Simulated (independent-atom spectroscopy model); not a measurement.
## X-ray reflectivity of Nb₂O₅ / Fe / Ag / GaAs

Model calculation of the specular X-ray reflectivity by Parratt recursion with Névot-Croce roughness and Henke factors; no beam divergence or background; θ is the grazing angle of incidence, not 2θ. Photon energy 17479.3 eV; layers from the top.

| layer | density (g/cm³) | thickness (nm) | roughness of its top (nm) |
| --- | --- | --- | --- |
| Nb₂O₅ | 4.08 | 2.97 | 0.21 |
| Fe | 7.1 | 23.5 | 0.98 |
| Ag | 10.43 | 3.97 | 0.28 |
| GaAs | 5.32 | substrate | 0.8 |

(θ (°), log₁₀ R): (0.060, -0.01), (0.070, -0.01), (0.080, -0.01), (0.090, -0.01), (0.100, -0.01), (0.110, -0.02), (0.120, -0.02), (0.130, -0.03), (0.140, -0.03), (0.150, -0.04), (0.160, -0.06), (0.170, -0.13), (0.180, -0.57), (0.190, -0.92), (0.200, -0.67), (0.210, -1.10), (0.220, -2.87), (0.230, -1.41), (0.240, -1.19), (0.250, -1.35), (0.260, -1.83), (0.270, -2.38), (0.280, -1.98), (0.290, -1.77), (0.300, -1.83), (0.310, -2.10), (0.320, -2.47), (0.330, -2.50), (0.340, -2.33), (0.350, -2.31), (0.360, -2.47), (0.370, -2.80), (0.380, -3.08), (0.390, -2.90), (0.400, -2.73), (0.410, -2.74), (0.420, -2.96), (0.430, -3.49), (0.440, -4.66), (0.450, -3.63)

The reflectivity stays below one half from 0.18° on. Away from its ends the grid shows 6 minima deeper than 0.02 in log₁₀ R, and log₁₀ R is -3.6 at 0.45°.
